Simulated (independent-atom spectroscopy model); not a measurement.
Calculated: angle-resolved photoelectron peak ratio of a uniform film on a substrate, with effective attenuation lengths from TPP-2M inelastic mean free paths (nominal band gaps) corrected for elastic scattering by the single-scattering albedo, Dirac-Hartree-Slater cross sections, magic-angle geometry in the dipole approximation. Angles are from the surface normal. Film NbN (7.81 g/cm³) on Si (2.33 g/cm³), photon energy 9251.7 eV, peaks Nb 2p3/2 (film) and Si 1s (substrate).

Attenuation lengths: 7.37 nm for the film peak in the film, 7.88 nm for the substrate peak in the film and 12.1 nm in the substrate.

Question: The model is R = R∞·[1 − exp(−d/(L_f cos θ))]/exp(−d/(L_s cos θ)), with L_f and L_s the lengths of the film and substrate peaks in the film, and R∞ = 1.449 the ratio of the two bulk signals. How thick is the film?

| emission angle (°) | film/substrate ratio |
| --- | --- |
| 0 | 8.46 |
| 10 | 8.75 |
| 20 | 9.74 |
| 30 | 11.8 |
| 40 | 16.2 |
| 45 | 20.2 |
| 50 | 26.9 |
| 55 | 38.9 |

Answer: d = 15 nm. At normal emission 1 − exp(−d/L_f) = 0.869 and exp(−d/L_s) = 0.149, which gives R ≈ 8.46.
